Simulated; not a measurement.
A run. Input:

Input:
```yaml
crystal:
  lattice:
    - [-2.8886653495, 2.8886653495, 1.5667616565]
    - [2.8886653495, -2.8886653495, 1.5667616565]
    - [2.8886653495, 2.8886653495, -1.5667616565]
  atoms:
    - { symbol: Sn, position: [0.75, 0.25, 0.5] }
    - { symbol: Sn, position: [0.0, 0.0, 0.0] }
kpoints:
  mp_grid: { grid: [15, 15, 15] }
basis: { xc_grid: 2 }
hamiltonian:
  xc: lda
  pseudopotentials: { paw: { folder: ./paw }, kind: paw }
scf:
  occupations: { method: gaussian, width: 0.1 }
relax:
  f_tol: 0.01
  max_steps: 60
  cell: { stress_tol: 0.008 }
output: { eigenvalues: true }
```

Output (shortened):

```
Pseudopotential: Sn, paw, valence charge 14
Functional definition: SPW92
Crystal: 2 atoms, lattice volume = 52.295 Å³
Basis set: ecut = 420 eV, 1021 PW (Γ), exchange–correlation on 60×60×60 points (8 copies of the dense FFT grid, shifted against one another)
Bands: 18, of which v1, the nominal top of the filled ones, is band 14 counted from 1 (13 counted from 0)
Symmetry: 16 space group operations
Space group: I41/amd (ITA 141), of the structure as read, at distance tolerance 3.7e-5 Å
k-points: 288 of 3375
SCF iter   1: F=—  HF=-11759.235563 eV  |F-HF|=—  |Δ(HF+E_count)|=         —  Δρ=1.58e-2  dr2=1.22e-1  ethr=3.10e-3  ⟨swp⟩=6.0  Hψ=27870  notcnv=0
preconditioner: auto → Kerker (q_TF=auto, 2.459 Å⁻¹)
SCF iter   2: F=—  HF=-11759.197421 eV  |F-HF|=—  |Δ(HF+E_count)|=   3.81e-2  Δρ=9.21e-3  dr2=3.92e-2  ethr=4.36e-4  ⟨swp⟩=3.0  Hψ=11929  notcnv=0  defer=39
SCF iter   3: F=—  HF=-11759.189592 eV  |F-HF|=—  |Δ(HF+E_count)|=   7.83e-3  Δρ=2.42e-3  dr2=2.52e-3  ethr=1.40e-4  ⟨swp⟩=2.0  Hψ=9137  notcnv=0  defer=39
SCF iter   4: F=—  HF=-11759.189321 eV  |F-HF|=—  |Δ(HF+E_count)|=   2.71e-4  Δρ=2.21e-4  dr2=2.99e-5  ethr=9.00e-6  ⟨swp⟩=1.0  Hψ=5306  notcnv=0  defer=39
SCF iter   5: F=—  HF=-11759.189330 eV  |F-HF|=—  |Δ(HF+E_count)|=   9.03e-6  Δρ=6.80e-5  dr2=3.58e-6  ethr=1.07e-7  ⟨swp⟩=2.9  Hψ=9165  notcnv=0  defer=39
SCF iter   6: F=-11759.189329 eV  HF=-11759.189329 eV  |F-HF|=3.00e-8  |Δ(HF+E_count)|=   1.47e-6  Δρ=1.54e-5  dr2=8.67e-8  ethr=3.57e-10  ⟨swp⟩=5.7  Hψ=29512  notcnv=0
SCF 1 converged in 6 iterations: F = -11759.189329 eV  dr2 = 8.67e-8
relax step   1: F+E_penalty+E_count = -11759.18932853 eV  Δ(F+E_penalty+E_count) = +0.000e0 eV  max|allowed force component| = 1.388e-17 eV/Å  Δτ_max = 0.0000 Å  P = +0.068 GPa  Ω = 52.295 Å³  (6 SCF iters, dr2 threshold 1.00e-7 eV, accepted)
Crystal: 2 atoms, lattice volume = 52.389 Å³
Basis set: ecut = 420 eV, 1037 PW (Γ), exchange–correlation on 60×60×60 points (8 copies of the dense FFT grid, shifted against one another)
iter 1 solved again at ethr=9.79e-8 eV; its pass at ethr=3.10e-3 eV (dr2=2.74e-5 eV) is discarded
SCF iter   1: F=—  HF=-11759.190518 eV  |F-HF|=—  |Δ(HF+E_count)|=         —  Δρ=3.16e-4  dr2=7.14e-5  ethr=9.79e-8  ⟨swp⟩=3.0  Hψ=35244  notcnv=0
preconditioner: auto → Kerker (q_TF=auto, 2.458 Å⁻¹)
SCF iter   2: F=—  HF=-11759.190503 eV  |F-HF|=—  |Δ(HF+E_count)|=   1.47e-5  Δρ=2.08e-4  dr2=3.21e-5  ethr=9.79e-8  ⟨swp⟩=1.0  Hψ=5184  notcnv=0
SCF iter   3: F=-11759.190492 eV  HF=-11759.190492 eV  |F-HF|=6.16e-9  |Δ(HF+E_count)|=   1.15e-5  Δρ=1.80e-5  dr2=1.10e-7  ethr=3.81e-10  ⟨swp⟩=6.1  Hψ=28489  notcnv=0
SCF 2 converged in 3 iterations: F = -11759.190492 eV  dr2 = 1.10e-7
relax step   2: F+E_penalty+E_count = -11759.19049169 eV  Δ(F+E_penalty+E_count) = -1.163e-3 eV  max|allowed force component| = 1.388e-17 eV/Å  Δτ_max = 0.0000 Å  P = -0.043 GPa  Ω = 52.389 Å³  energy of the carried Pulay correction = -5.394e-6 eV  (3 SCF …
Crystal: 2 atoms, lattice volume = 52.189 Å³
iter 1 solved again at ethr=6.60e-8 eV; its pass at ethr=3.10e-3 eV (dr2=1.85e-5 eV) is discarded
SCF iter   1: F=—  HF=-11759.190562 eV  |F-HF|=—  |Δ(HF+E_count)|=         —  Δρ=2.72e-4  dr2=5.66e-5  ethr=6.60e-8  ⟨swp⟩=3.0  Hψ=35023  notcnv=0
preconditioner: auto → Kerker (q_TF=auto, 2.459 Å⁻¹)
SCF iter   2: F=—  HF=-11759.190550 eV  |F-HF|=—  |Δ(HF+E_count)|=   1.18e-5  Δρ=1.81e-4  dr2=2.59e-5  ethr=6.60e-8  ⟨swp⟩=1.1  Hψ=5208  notcnv=0
SCF iter   3: F=-11759.190541 eV  HF=-11759.190541 eV  |F-HF|=1.04e-8  |Δ(HF+E_count)|=   9.41e-6  Δρ=1.74e-5  dr2=1.35e-7  ethr=3.37e-10  ⟨swp⟩=6.1  Hψ=27806  notcnv=0
SCF 3 converged in 3 iterations: F = -11759.190541 eV  dr2 = 1.35e-7
relax step   3: F+E_penalty+E_count = -11759.19054059 eV  Δ(F+E_penalty+E_count) = -4.890e-5 eV  max|allowed force component| = 0.000e0 eV/Å  Δτ_max = 0.0000 Å  P = +0.184 GPa  Ω = 52.189 Å³  energy of the carried Pulay correction = +6.993e-6 eV  (3 SCF …
Crystal: 2 atoms, lattice volume = 52.357 Å³
iter 1 solved again at ethr=2.06e-8 eV; its pass at ethr=3.10e-3 eV (dr2=5.76e-6 eV) is discarded
SCF iter   1: F=—  HF=-11759.190696 eV  |F-HF|=—  |Δ(HF+E_count)|=         —  Δρ=1.16e-4  dr2=8.01e-6  ethr=2.06e-8  ⟨swp⟩=3.0  Hψ=34716  notcnv=0
preconditioner: auto → Kerker (q_TF=auto, 2.458 Å⁻¹)
SCF iter   2: F=—  HF=-11759.190695 eV  |F-HF|=—  |Δ(HF+E_count)|=   1.50e-6  Δρ=7.41e-5  dr2=3.36e-6  ethr=2.06e-8  ⟨swp⟩=1.0  Hψ=5184  notcnv=0
SCF iter   3: F=-11759.190694 eV  HF=-11759.190694 eV  |F-HF|=1.74e-8  |Δ(HF+E_count)|=   1.00e-6  Δρ=8.36e-6  dr2=4.53e-8  ethr=7.14e-10  ⟨swp⟩=4.9  Hψ=24601  notcnv=0
SCF 4 converged in 3 iterations: F = -11759.190694 eV  dr2 = 4.53e-8
relax step   4: F+E_penalty+E_count = -11759.19069381 eV  Δ(F+E_penalty+E_count) = -1.532e-4 eV  max|allowed force component| = 5.204e-18 eV/Å  Δτ_max = 0.0000 Å  P = -0.009 GPa  Ω = 52.357 Å³  energy of the carried Pulay correction = -3.263e-6 eV  (3 SCF …
Crystal: 2 atoms, lattice volume = 52.347 Å³
iter 1 solved again at ethr=5.49e-10 eV; its pass at ethr=3.10e-3 eV (dr2=1.54e-7 eV) is discarded
SCF iter   1: F=—  HF=-11759.190696 eV  |F-HF|=—  |Δ(HF+E_count)|=         —  Δρ=1.99e-5  dr2=3.17e-7  ethr=5.49e-10  ⟨swp⟩=3.0  Hψ=34494  notcnv=0
preconditioner: auto → Kerker (q_TF=auto, 2.458 Å⁻¹)
SCF iter   2: F=—  HF=-11759.190696 eV  |F-HF|=—  |Δ(HF+E_count)|=   6.42e-8  Δρ=1.34e-5  dr2=1.49e-7  ethr=5.49e-10  ⟨swp⟩=1.0  Hψ=5184  notcnv=0
SCF iter   3: F=-11759.190696 eV  HF=-11759.190696 eV  |F-HF|=2.18e-11  |Δ(HF+E_count)|=   5.34e-8  Δρ=1.32e-6  dr2=7.98e-10  ethr=3.02e-12  ⟨swp⟩=4.2  Hψ=22583  notcnv=0
SCF 5 converged in 3 iterations: F = -11759.190696 eV  dr2 = 7.98e-10
relax step   5: F+E_penalty+E_count = -11759.19069562 eV  Δ(F+E_penalty+E_count) = -1.816e-6 eV  max|allowed force component| = 1.388e-17 eV/Å  Δτ_max = 0.0000 Å  P = +0.003 GPa  Ω = 52.347 Å³  energy of the carried Pulay correction = -2.676e-6 eV  (3 SCF …
Crystal: 2 atoms, lattice volume = 52.347 Å³
iter 1 solved again at ethr=3.51e-7 eV; its pass at ethr=3.10e-3 eV (dr2=9.82e-5 eV) is discarded
SCF iter   1: F=—  HF=-11759.190698 eV  |F-HF|=—  |Δ(HF+E_count)|=         —  Δρ=4.20e-5  dr2=2.33e-8  ethr=3.51e-7  ⟨swp⟩=3.0  Hψ=40316  notcnv=0
preconditioner: auto → Kerker (q_TF=auto, 2.458 Å⁻¹)
SCF iter   2: F=—  HF=-11759.190699 eV  |F-HF|=—  |Δ(HF+E_count)|=   1.33e-6  Δρ=2.13e-5  dr2=6.47e-9  ethr=8.33e-11  ⟨swp⟩=3.3  Hψ=12457  notcnv=0
SCF iter   3: F=—  HF=-11759.190700 eV  |F-HF|=—  |Δ(HF+E_count)|=   1.59e-7  Δρ=5.23e-6  dr2=5.04e-10  ethr=2.31e-11  ⟨swp⟩=2.7  Hψ=8760  notcnv=0
SCF iter   4: F=—  HF=-11759.190700 eV  |F-HF|=—  |Δ(HF+E_count)|=   9.97e-9  Δρ=4.27e-7  dr2=6.75e-11  ethr=1.80e-12  ⟨swp⟩=1.0  Hψ=5185  notcnv=0
SCF iter   5: F=—  HF=-11759.190700 eV  |F-HF|=—  |Δ(HF+E_count)|=  3.64e-11  Δρ=9.36e-8  dr2=3.57e-12  ethr=2.41e-13 (applied; sched 1.00e-12)  ⟨swp⟩=2.0  Hψ=9218  notcnv=0
SCF iter   6: F=—  HF=-11759.190700 eV  |F-HF|=—  |Δ(HF+E_count)|=  1.82e-12  Δρ=4.48e-8  dr2=5.41e-13  ethr=1.00e-12  ⟨swp⟩=5.2  Hψ=19298  notcnv=0
SCF iter   7: F=-11759.190700 eV  HF=-11759.190700 eV  |F-HF|=9.09e-12  |Δ(HF+E_count)|=  1.82e-12  Δρ=1.52e-8  dr2=6.26e-14  ethr=1.00e-12  ⟨swp⟩=4.3  Hψ=18493  notcnv=0
SCF 6 converged in 7 iterations: F = -11759.190700 eV  dr2 = 6.26e-14
relax step   6: F+E_penalty+E_count = -11759.19069961 eV  Δ(F+E_penalty+E_count) = -3.981e-6 eV  max|allowed force component| = 2.082e-17 eV/Å  Δτ_max = 0.0000 Å  P = +0.003 GPa  Ω = 52.347 Å³  stress off target by 4.54e-3 GPa  SCF on the basis re-selected at …
basis re-selected at this cell: Δ(F+E_penalty+E_count) = -3.981e-6 eV, ΔP =  0.000 GPa vs the last step
the relaxation is at rest under the 16 symmetry operations that the run kept from its start: a minimum is not shown …
SCF converged after 7 iterations
Free energy (F): -11759.190700 eV
Harris-Foulkes:  -11759.190700 eV  (|F-HF|=9.09e-12)
Internal energy: -11759.187144 eV  (E = F + TS)
E sigma→0 (E₀):  -11759.188922 eV
Entropy (-TS):   -0.003555 eV (-1.778 meV/atom)
Fermi energy:    11.016973 eV
--- Per-component energies (eV) ---
  E_band       = -155.827052
  E_kinetic    = 338.907080
  E_local      = -1979.719831  (includes V_loc(G=0)·N_el)
  E_nonlocal   = 298.970294
  E_hartree    = 999.702450
  E_xc         = -251.126669
  E_vxc        = -163.642160  (∫ρ·V_xc dr)
  E_paw        = -8449.942817  (= ΣΔE_a)
  E_vpaw       = -649.747869  (= ΣTr[D̂ρ^β])
  E_aug_tail   = 0.000548  (compensation charges beyond the density's cutoff)
  E_ewald      = -2716.827981
  E_core_change = 0.849782  (= ΣΔE_core)
  E_smearing   = -0.003555  (= −TS)
  E_closure    =  0.000000  (closes the sum)
  Σ components = -11759.190700   (vs F -11759.190700, Δ=0.00e0)
  [band-id]    e_kinetic+e_local+e_nonlocal+2·e_hartree+e_vxc+e_vpaw+e_augmentation_tail = -155.827039   (vs E_band -155.827052, Δ=1.29e-5)
--- Forces (eV/Å), atoms counted from 1 ---
  atom   1  Sn     0.00000000     0.00000000     0.00000000
  atom   2  Sn     0.00000000     0.00000000     0.00000000
  max |Σ_I F_I| component: 0.00e0 eV/Å
--- Stress (GPa, compression-positive) ---
        0.004541       0.000000       0.000000
        0.000000       0.004541       0.000000
        0.000000       0.000000      -0.001115
  P = ⅓ Tr σ = 0.0027 GPa (0.027 kbar)
--- Band table (eV; the first three rows and the last of 288) ---
  k-point 0: bands = ["-10.5881", "-10.5169", "-10.4590", "-10.4513", "-10.2631", "-10.2631", "-10.2528", "-10.2528", "-10.1654", "-10.0484", "-0.4298", "7.1578", "8.8769", "8.8769", "13.9830", "17.1910", "17.1910", "18.3036"]
  k-point 1: bands = ["-10.5839", "-10.5174", "-10.4612", "-10.4478", "-10.2650", "-10.2613", "-10.2519", "-10.2515", "-10.1678", "-10.0526", "-0.3892", "6.7807", "8.9260", "9.1767", "14.1708", "16.8092", "16.9492", "18.3350"]
  k-point 2: bands = ["-10.5717", "-10.5188", "-10.4673", "-10.4377", "-10.2708", "-10.2562", "-10.2496", "-10.2474", "-10.1749", "-10.0649", "-0.2673", "6.0267", "9.0727", "9.7113", "14.7215", "16.0284", "16.3592", "18.1749"]
  k-point 287: bands = ["-10.5263", "-10.5257", "-10.3150", "-10.3051", "-10.2873", "-10.2841", "-10.2596", "-10.2534", "-10.2479", "-10.2459", "3.0827", "3.2277", "6.0385", "6.1862", "16.5084", "16.5108", "20.1131", "20.3075"]
--- Relaxed structure (5 steps of the walk, 5 accepted, 1 SCFs on fresh bases) ---
  F+E_penalty+E_count = -11759.19069961 eV   max|allowed force component| = 2.082e-17 eV/Å   (the final SCF, on the basis selected at the relaxed cell)
  cell:  # Å, volume = 52.3467 Å³
    - [-2.9027575943150516, 2.9027575943150516, 1.5531297750908204]
    - [2.9027575943150516, -2.9027575943150516, 1.5531297750908204]
    - [2.9027575943150516, 2.9027575943150516, -1.5531297750908204]
  atoms:
    - { symbol: Sn, position: [0.75, 0.25000000000000006, 0.5] }
    - { symbol: Sn, position: [0.0, 0.0, 0.0] }
```

Cost: roughly 70 core-seconds on shared cores.

Space group I4_1/amd (β-Sn type). The cell was relaxed with LDA under the symmetry of its start. Spin–orbit coupling is left out wherever it is not named.

Potentials: the earlier of the program's two PAW sets. The files were generated under PBE; for other functionals the program regenerates the frozen cores, and for LDA and PBEsol the local potential too.

The program is a plane-wave DFT code.
